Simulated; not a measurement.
HgTe (flat square nets of Hg and of Te stacked in turn, P4/mmm: the L1₀ arrangement strongly stretched along c, so that like atoms are nearest neighbours) at seven volumes, the unnamed program at the PBE level (PAW), shape and atoms relaxed at each. One row is withheld.

```csv
V (Å³/atom),P (GPa)
29.836,2.21
30.820,1.30
31.803,0.57
32.787,0.00
33.770,-0.42
34.754,-0.71
35.738,?
```

Task: Fit the shown pressures and predict the withheld one.

Result: P = (3/2)B₀(x^(7/2) − x^(5/2))[1 + (3/4)(B′ − 4)(x − 1)] with x = (V₀/V)^(2/3). Least squares on the six rows gives V₀ = 32.809 Å³/atom, B₀ = 16.0 GPa, B′ = 8.27. At V = 35.738, x = 0.9446 and P = -0.95 GPa. The run itself gave -0.90 GPa.

The cell is a constructed one: a structure type filled with these elements; neither database checked (COD, Materials Project) lists it. It is not the phase usual at ambient conditions (space group No. 216). Symmetry was held in the PBE relaxation; whether a distortion lowers the energy is not shown. A crystal of weakly bound layers computed without a dispersion correction: the cell and the soft elastic constants depend strongly on that. Spin–orbit coupling is left out wherever it is not named.

Potentials: the later of the program's two PAW sets.
